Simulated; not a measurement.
CsI (CsCl type, Pm-3m) under volume change, PBE in a plane-wave PAW code, scaled uniformly.

| V (Å³/atom) | E − E(relaxed) (meV/atom) | P (GPa) | gap on the k-mesh (eV) |
|---|---|---|---|
| 46.234 | 15.3 | 1.18 | 3.99 |
| 47.759 | 6.4 | 0.71 | 3.88 |
| 49.283 | 1.5 | 0.32 | 3.78 |
| 50.807 | 0.0 | 0.00 | 3.69 |
| 52.331 | 1.3 | -0.27 | 3.60 |
| 53.855 | 5.0 | -0.50 | 3.52 |
| 55.380 | 10.6 | -0.68 | 3.45 |

Q: What does a third-order Birch–Murnaghan fit give for V₀, B₀ and B′?

A: V₀ = 50.81 Å³/atom, B₀ = 9.9 GPa, B′ = 5.1.

Q: How does the gap respond to pressure near equilibrium?

A: dE_g/d ln V ≈ -3.0 eV, so dE_g/dP = −(dE_g/d ln V)/B₀ ≈ 300 meV/GPa (for the gap sampled on this mesh).

The cell was relaxed with PBE under the symmetry of its start. Spin–orbit coupling is left out wherever it is not named.

Potentials: the later of the program's two PAW sets.
